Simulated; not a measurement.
Input:

Input:
```yaml
crystal:
  lattice:
    - [3.6855027847, 0.0, 0.0]
    - [-1.8427513924, 3.1917390373, 0.0]
    - [0.0, 0.0, 6.7628290653]
  atoms:
    - { symbol: Zr, position: [0.0, 0.0, 0.0] }
    - { symbol: S, position: [0.3333333333, 0.6666666667, 0.2141341959] }
    - { symbol: S, position: [0.6666666667, 0.3333333333, 0.7858658041] }
kpoints:
  mp_grid: { grid: [9, 9, 4] }
  band_path:
    path:
      - [[0.0, 0.0, 0.0], [0.5, 0.0, 0.0], [0.3333333333, 0.3333333333, 0.0], [0.0, 0.0, 0.0], [0.0, 0.0, 0.5], [0.5, 0.0, 0.5], [0.3333333333, 0.3333333333, 0.5], [0.0, 0.0, 0.5]]  # Γ-M-K-Γ-A-L-H-A
      - [[0.5, 0.0, 0.5], [0.5, 0.0, 0.0]]  # L-M
      - [[0.3333333333, 0.3333333333, 0.5], [0.3333333333, 0.3333333333, 0.0]]  # H-K
      - [VBM, CBM]
    npoints: 12
basis: { xc_grid: 2 }
hamiltonian:
  xc: pbe
  pseudopotentials: { kind: paw }
scf:
  n_extra_bands: 8
  convergence: { dr2_threshold: 0.0000000001 }
  occupations: { method: fixed }
checkpoint: { write: static.run }
output:
  forces: true
  stress: true
  eigenvalues: true
  cutoff_correction: 700 eV
  dos:
    e_range: [-15.0, 12.0]
    de: 0.05
    nscf_kmesh: { grid: [13, 13, 6] }
    projected: { site_lists: { cell: [S, Zr] } }
```

Output (shortened):

```
Pseudopotential: Zr, paw, valence charge 12
Pseudopotential: S, paw, valence charge 6
Functional definition: PBE
Crystal: 3 atoms, lattice volume = 79.552 Å³
Basis set: ecut = 420 eV, 1547 PW (Γ), exchange–correlation on 50×50×96 points (8 copies of the dense FFT grid, shifted against one another)
Bands: 20, of which v1, the nominal top of the filled ones, is band 12 counted from 1 (11 counted from 0)
Symmetry: 12 space group operations
Space group: P-3m1 (ITA 164), of the structure as read, at distance tolerance 4.3e-5 Å
k-points: 43 of 324
SCF iter   1: F=—  HF=-5992.653565 eV  |F-HF|=—  |Δ(HF+E_count)|=         —  Δρ=1.23e-3  dr2=1.19e-3  ethr=1.77e-3  ⟨swp⟩=5.0  Hψ=3960  notcnv=0  defer=254
preconditioner: auto → Resta (q_TF=auto, 2.234 Å⁻¹)
SCF iter   2: F=—  HF=-5992.652899 eV  |F-HF|=—  |Δ(HF+E_count)|=   6.67e-4  Δρ=6.92e-4  dr2=2.42e-4  ethr=4.98e-6  ⟨swp⟩=2.0  Hψ=1787  notcnv=0  defer=255
SCF iter   3: F=—  HF=-5992.653096 eV  |F-HF|=—  |Δ(HF+E_count)|=   1.98e-4  Δρ=2.44e-4  dr2=9.97e-5  ethr=1.01e-6  ⟨swp⟩=2.0  Hψ=1076  notcnv=0  defer=255
SCF iter   4: F=—  HF=-5992.653109 eV  |F-HF|=—  |Δ(HF+E_count)|=   1.30e-5  Δρ=5.76e-5  dr2=7.00e-6  ethr=4.16e-7  ⟨swp⟩=2.4  Hψ=975  notcnv=0  defer=159
SCF iter   5: F=—  HF=-5992.653117 eV  |F-HF|=—  |Δ(HF+E_count)|=   7.16e-6  Δρ=2.57e-5  dr2=7.78e-7  ethr=2.92e-8  ⟨swp⟩=2.0  Hψ=1012  notcnv=0  defer=116
SCF iter   6: F=—  HF=-5992.653118 eV  |F-HF|=—  |Δ(HF+E_count)|=   1.84e-6  Δρ=5.51e-6  dr2=4.56e-8  ethr=3.24e-9  ⟨swp⟩=2.0  Hψ=1062  notcnv=0  defer=101
SCF iter   7: F=—  HF=-5992.653118 eV  |F-HF|=—  |Δ(HF+E_count)|=   1.94e-8  Δρ=7.02e-7  dr2=6.10e-10  ethr=1.90e-10  ⟨swp⟩=2.0  Hψ=1021  notcnv=0  defer=101
SCF iter   8: F=-5992.653118 eV  HF=-5992.653118 eV  |F-HF|=2.73e-12  |Δ(HF+E_count)|=  7.98e-10  Δρ=2.12e-7  dr2=7.97e-11  ethr=1.00e-12  ⟨swp⟩=11.2  Hψ=5073  notcnv=0
SCF 1 converged in 8 iterations: F = -5992.653118 eV  dr2 = 7.97e-11
NSCF: frozen V_eff on 34 k-points
NSCF: frozen V_eff on 34 k-points
NSCF: frozen V_eff on 34 k-points
NSCF: frozen V_eff on 34 k-points
NSCF: frozen V_eff on 17 k-points
NSCF: frozen V_eff on 29 k-points
NSCF: frozen V_eff on 11 k-points
NSCF: frozen V_eff on 11 k-points
NSCF: frozen V_eff on 11 k-points
NSCF: frozen V_eff on 7 k-points
NSCF: frozen V_eff on 124 k-points
NSCF: frozen V_eff on 112 k-points
SCF converged after 8 iterations
Free energy (F): -5992.653118 eV
Harris-Foulkes:  -5992.653118 eV  (|F-HF|=2.73e-12)
Internal energy: -5992.653118 eV  (E = F + TS)
E sigma→0 (E₀):  -5992.653118 eV
Estimated correction to a cutoff of 700 eV: -0.001135 eV
Fermi energy:    5.001104 eV
--- Per-component energies (eV) ---
  E_band       = -210.698223
  E_kinetic    = 545.624091
  E_local      = -1712.542621  (includes V_loc(G=0)·N_el)
  E_nonlocal   = 134.498831
  E_hartree    = 638.615239
  E_xc         = -356.451157
  E_vxc        = -366.368598  (∫ρ·V_xc dr)
  E_paw        = -4153.774597  (= ΣΔE_a)
  E_vpaw       = -89.140715  (= ΣTr[D̂ρ^β])
  E_aug_tail   = 0.000027  (compensation charges beyond the density's cutoff)
  E_ewald      = -1088.622933
  E_smearing   =  0.000000  (= −TS)
  E_closure    = 0.000000  (closes the sum)
  Σ components = -5992.653118   (vs F -5992.653118, Δ=0.00e0)
  [band-id]    e_kinetic+e_local+e_nonlocal+2·e_hartree+e_vxc+e_vpaw+e_augmentation_tail = -210.698506   (vs E_band -210.698223, Δ=-2.84e-4)
--- Forces (eV/Å), atoms counted from 1 ---
  atom   1  Zr     0.00000000     0.00000000     0.00000000
  atom   2  S      0.00000000     0.00000000     0.00034665
  atom   3  S      0.00000000     0.00000000    -0.00034665
  max |Σ_I F_I| component: 2.78e-17 eV/Å
--- Stress (GPa, compression-positive) ---
        0.001681       0.000000       0.000000
        0.000000       0.001681       0.000000
        0.000000       0.000000       0.004792
  P = ⅓ Tr σ = 0.0027 GPa (0.027 kbar)
--- Band table (eV; the first three rows and the last of 43) ---
  k-point 0: bands = ["-43.8914", "-21.9451", "-21.7991", "-21.7991", "-7.3756", "-6.1707", "1.1634", "2.3900", "2.3900", "4.6020", "5.0011", "5.0011", "6.6874", "6.6874", "7.5047", "10.1806", "10.1806", "10.5899", "11.1590", "14.7687"]
  k-point 1: bands = ["-43.8914", "-21.9451", "-21.7991", "-21.7991", "-7.3527", "-6.2081", "1.3281", "2.3927", "2.3927", "4.2238", "4.9903", "4.9903", "6.6846", "6.6846", "7.6610", "10.2196", "10.2196", "11.0408", "11.2627", "14.0898"]
  k-point 2: bands = ["-43.8914", "-21.9451", "-21.7991", "-21.7991", "-7.3284", "-6.2467", "1.5262", "2.3955", "2.3955", "3.8487", "4.9795", "4.9795", "6.6817", "6.6817", "7.7734", "10.2595", "10.2595", "11.2410", "12.1356", "12.7824"]
  k-point 42: bands = ["-43.8715", "-21.9692", "-21.9692", "-21.8838", "-6.2131", "-6.2131", "1.8080", "1.8080", "1.9932", "3.2743", "3.2743", "3.4148", "7.3958", "8.0933", "8.0933", "10.4367", "10.4367", "13.4573", "13.6520", "13.6520"]
```

Cost: roughly 25 core-seconds on shared cores.

Symmetry was held in the PBE relaxation. The run is not spin-polarised. The volume lies over 15 % above that of the usual cell of this phase: another minimum, or an error of the functional. A crystal of weakly bound layers computed without a dispersion correction: the cell and the soft elastic constants depend strongly on that. Spin–orbit coupling is left out wherever it is not named.

Potentials: the later of the program's two PAW sets.

The program is a plane-wave DFT code.
